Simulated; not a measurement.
B6P:
Space group R-3m, hexagonal axes (No. 166); a = b = 5.980 Å, c = 11.828 Å, α = β = 90.00°, γ = 120.00°

```
atom  site  symmetry       x       y       z
----  ----  --------  ------  ------  ------
B      18h        .m  0.1555  0.3109  0.0284
B      18h        .m  0.2092  0.1046  0.1174
P       6c        3m  0.0000  0.0000  0.4051
```
(The calculation used a cell of 14 atoms; values per cell refer to that cell.)

Relaxed at zero pressure with plane-wave PAW r²SCAN.

Problem. The volume is raised by 6 % and shape and atoms relax at that volume. What pressure results, and how do the axes share the change?

Solution. -10.8 GPa; a 1.8 %, b 1.8 %, c 2.2 %; the energy rises by 18 meV/atom.

Problem. The gap sampled on the k-mesh is 2.67 eV before. And after?

Solution. 2.59 eV.

Problem. Give the new structure.

Solution. 
Space group R-3m, hexagonal axes (No. 166); a = 6.0894 Å, b = 6.0894 Å, c = 12.0915 Å, α = 90.00°, β = 90.00°, γ = 120.00°

```
atom  site  symmetry       x       y       z
----  ----  --------  ------  ------  ------
B      18h        .m  0.1549  0.3099  0.0285
B      18h        .m  0.2097  0.1049  0.1166
P       6c        3m  0.0000  0.0000  0.4051
```

The phase is kept; no other phase was compared at this pressure.

The workflow started from a Materials Project entry (that database holds measured and hypothetical structures alike); the Crystallography Open Database copy checked does not list it. Whether it is the stable phase at ambient conditions was not checked. Symmetry was held in the r²SCAN relaxation; its stability against distortions is not shown here.

Potentials: the later of the program's two PAW sets.
